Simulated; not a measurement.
# Alloying SiGe with C

These are results of DFT PBEsol, scalar-relativistic, plane waves, PAW, not measurements. Settings: 420 eV cutoff, 6×6×6 k-mesh, Gaussian smearing of 0.01 eV, no spin polarisation.

Reference structure (relaxed):

```
Si Ge
1.0
     0.00000    0.00000   -6.44339
    -5.85090   -3.37802    0.00000
     0.00000    6.75603    0.00000
Si Ge
6 6
Cartesian
  -1.9503 1.1260 -0.8083
  -3.9006 4.5040 -0.8083
  -5.8509 1.1260 -0.8083
  -3.9006 2.2520 -4.0300
  -5.8509 -1.1260 -4.0300
  -1.9503 5.6300 -4.0300
  -1.9503 1.1260 -3.2188
  -3.9006 4.5040 -3.2188
  -5.8509 1.1260 -3.2188
  -3.9006 2.2520 -6.4405
  -5.8509 -1.1260 -6.4405
  -1.9503 5.6300 -6.4405
```

C takes some of the 6 Ge sites (atoms counted from 1 in the order above); cell and atoms are relaxed within the symmetry of each ordered start. The mixing energy is per mixed site over the two end members in this structure and cell, which needn't be the stable phases, so a gain doesn't show that the mixture is stable. These are small ordered cells, not random alloys. Gaps are Kohn–Sham gaps over the whole zone.

End members: SiGe at 21.22 Å³/atom and SiC at 10.34 Å³/atom.

(1) Do Ge and C mix with a gain or a cost in energy here?

(2) How well does Vegard's rule hold for the volume?

(3) The end members' gaps are 0.35 and 2.12 eV. How does the gap bow?

## Answers

(1) With a cost in all cells computed: 206.6 meV/site at x = 0.167 (sites 10), 287.5 meV/site at x = 0.333 (sites 9 12), 477.3 meV/site at x = 0.500 (sites 7 10 11), 405.2 meV/site at x = 0.833 (sites 7 8 9 10 12).

(2) The excess over the straight line is -2.75 % at x = 0.167, -5.31 % at x = 0.333, -5.99 % at x = 0.500, -3.55 % at x = 0.833.

(3) 0.09 eV at x = 0.167 (-0.56 eV from the line), 0.82 eV at x = 0.333 (-0.12 eV from the line), 0.75 eV at x = 0.500 (-0.49 eV from the line), 1.40 eV at x = 0.833 (-0.43 eV from the line).

Cost: 12 of the runs behind this (inputs of 12 atoms) took 13 s to 5.1 min of wall time each (median 1.9 min), on 2 threads of Arm Neoverse V1. Launch command: `dft run input.yaml --threads 2 --pin off --max-ram 5120MiB --backend cpu --events-out ev --progress --plain --runs-dir out`. The hosts were shared, and the program was a development build.
